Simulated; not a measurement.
**How far is this ZrBrCl3 from the hull?**

Theory: DFT PBE, scalar-relativistic, plane waves, PAW. Settings: cutoff 420 eV, Γ-centred meshes spaced at most about 0.3 Å⁻¹, and about 0.25 Å⁻¹ or finer for metals (2π included), Gaussian smearing. Spin is collinear in cells that carry moments; the others ran without spin or lost their moments.

Energies over the elements count from the elements' standard structures at the same level (Cl₂ as a molecule), with no fitted energy shifts. The references include crystalline Br.

All energies are static (0 K, no zero-point motion). No dispersion correction is applied, so the spacing and binding between layers, chains or molecules are poorly described (ZrBr4 Pa-3, ZrCl4 P2/c). The reference form of Br is held partly by dispersion forces, which this level lacks. Another magnetic order may lie lower.

The competitors are the elements and 9 reference phases of this chemical system (from databases or known types, among them Br2Cl3, BrCl, ZrBr, ZrBr3, ZrBr4, ZrCl, ZrCl2, ZrCl3), relaxed at the same level; other known phases may be missing.

The candidate was reached from: RbTaO3 type (Pm-3m).

```
CELL_PARAMETERS angstrom
5.03727 0.00000 0.00000
0.00000 5.03727 0.00000
0.00000 0.00000 5.03727
ATOMIC_POSITIONS crystal
Zr 0.00000 0.00000 0.00000
Cl 0.50000 0.00000 0.00000
Cl 0.00000 0.50000 0.00000
Cl 0.00000 0.00000 0.50000
Br 0.50000 0.50000 0.50000
```

Task: Where does it stand against these competitors?

Result: Not stable. Its formation energy is -1.189 eV/atom. The lowest competing mixture at this composition is this:

```tsv
phase	space group	source	share of atoms	ΔE_f (eV/atom)
ZrBr4	Pa-3 (No. 205)	Materials Project	0.2500	-1.385
ZrCl4	P2/c (No. 13)	Materials Project	0.7500	-1.868
```

The mixture lies at -1.747 eV/atom, and the candidate lies 0.56 eV/atom above it. The candidate matches no cell in the subsets of the Crystallography Open Database and the Materials Project at hand. The margin is far too high for a likely synthesis. It has the cubic perovskite type. 
